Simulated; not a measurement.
Clean, relaxed (100) surface of WC, space group P-6m2 (No. 187) (top face towards +c; atoms held fixed, by place in the list: 1, 2, 3):

```xyz
6
Lattice="2.8276 0.0000 0.0000 0.0000 2.8984 0.0000 0.0000 0.0000 22.8569" Properties=species:S:1:pos:R:3 pbc="T T T"
C     1.4138    0.0000    8.5000
W     0.0000    1.4492    9.3367
C     1.4138    1.4492   11.0101
W     0.0000    0.0000   11.8475
C     1.4138    0.0000   13.5300
W     0.0000    1.4492   14.3061
```

Method: DFT PBEsol, scalar-relativistic, plane waves, PAW. Settings: cutoff 420 eV, Γ-centred mesh 10×10×1 on the computed 6-atom cell, Gaussian smearing of 0.10 eV; no spin polarisation. The cell repeats along c with a dipole correction in the vacuum.

OH is adsorbed on the top face, one adsorbate per 8.2 Å², and relaxed from 3 starting sites (fractions of a and b). E_ads counts from the clean slab and the free adsorbate (spin-polarised where it has unpaired electrons); negative means bound. Heights count from the highest slab atom after relaxation. Δφ is the top face's. Δp counts per cell along +c. Bonded neighbours lie within 1.25 times the sum of covalent radii (1.35 for H) and, on that scale, within 12 % of the closest. With the adsorbate the cell is lengthened along c to keep the vacuum.

| start | ends at | E_ads (eV) | height (Å) | shortest contact | Δφ (eV) | Δp (e·Å) | whole? |
| --- | --- | --- | --- | --- | --- | --- | --- |
| top (W) at (0.00, 0.50) | (0.50, 0.51), 2 bonded neighbours (W) | -5.36 | 1.58 | O–W 2.12 Å | -2.12 | +0.097 | yes |
| hollow (W-W) at (0.50, 0.50) | (0.50, 0.51), 2 bonded neighbours (W) | -5.36 | 1.58 | O–W 2.12 Å | -2.13 | +0.097 | yes |
| bridge (C-W) at (0.25, 0.75) | (0.50, 0.49), 2 bonded neighbours (W) | -5.36 | 1.58 | O–W 2.12 Å | -2.13 | +0.098 | yes |


Each end is the local minimum or symmetric point that its start leads to. The slab is only 5.9 Å thick, so the energies aren't converged with thickness.

Spin polarisation was left out, and a magnetic state may lie lower.

Wall time of the runs, where recorded: PBEsol cell relaxation (2 atoms), 13 s on one thread; PBEsol relaxation (5 runs, 2 to 8 atoms), 44 s to 3.7 min each on 1 to 2 threads. They ran on various AMD EPYC and Intel Xeon processors (where recorded). Launch command of the longest: `dft run input.yaml --threads 2 --pin off --max-ram 5120MiB --backend cpu --events-out ev --progress --plain --runs-dir out`. Each time covers all that its run computed. Some hosts were shared, and the program was a development build.
